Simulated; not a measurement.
A starting guess for SiC:

```xyz
4
Lattice="2.7722 0.0000 0.0000 0.0000 2.7722 0.0000 0.0000 0.0000 4.8813" Properties=species:S:1:pos:R:3 pbc="T T T"
Si     0.0000     1.3861     0.0000
Si     1.3861     0.0000     2.4407
C      0.0000     0.0000     1.2203
C      0.0000     0.0000     3.6610
```

**Question.** What pressure does PBE in a plane-wave PAW code find here?

**Answer.** 41.0 GPa.

**Question.** Cell and atoms are relaxed under the start's symmetry. What changes?

**Answer.** The volume grows by 18.6 % and the energy changes by -205 meV/atom; space group P4_2/mmc. Structure at the end of this first relaxation, on a coarse k-mesh:
```xyz
4
Lattice="3.0085 0.0000 0.0000 0.0000 3.0085 0.0000 0.0000 0.0000 4.9169" Properties=species:S:1:pos:R:3 pbc="T T T"
Si     0.0000     1.5043     0.0000
Si     1.5043     0.0000     2.4585
C      0.0000     0.0000     1.2292
C      0.0000     0.0000     3.6877
```

A made-up cell: these elements were put on the sites of a structure type; neither database checked (COD, Materials Project) lists it. It is not the phase usual at ambient conditions (space group No. 186, 216). The PBE relaxation kept the symmetry of its start; whether a distortion lowers the energy is not shown.

Potentials: the later of the program's two PAW sets.
